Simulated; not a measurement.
In the unnamed program at the PBE level (PAW), Ta2GaC in the hexagonal phase (P6_3/mmc; Ta on 4f, Ga on 2c, C on 2a) relaxes to a = 3.124 Å, c = 13.630 Å. C has 6 nearest neighbours from 2.18 Å (octahedral). Its formation energy from the elements is -0.52 eV/atom, with no fitted shifts.

Electronic character: metallic (no gap).

The first step of the workflow began from a Materials Project structure, measured or hypothetical; the Crystallography Open Database copy checked does not list it. Whether it is the stable phase at ambient conditions was not checked. The cell was relaxed with PBE under the symmetry of its start; whether a distortion lowers the energy is not shown. The run is not spin-polarised. The references are the lowest solids computed at this level, not always the standard phases. Scalar-relativistic: spin–orbit coupling is off unless named, which matters more the heavier the elements.

Potentials: the earlier of the program's two PAW sets.
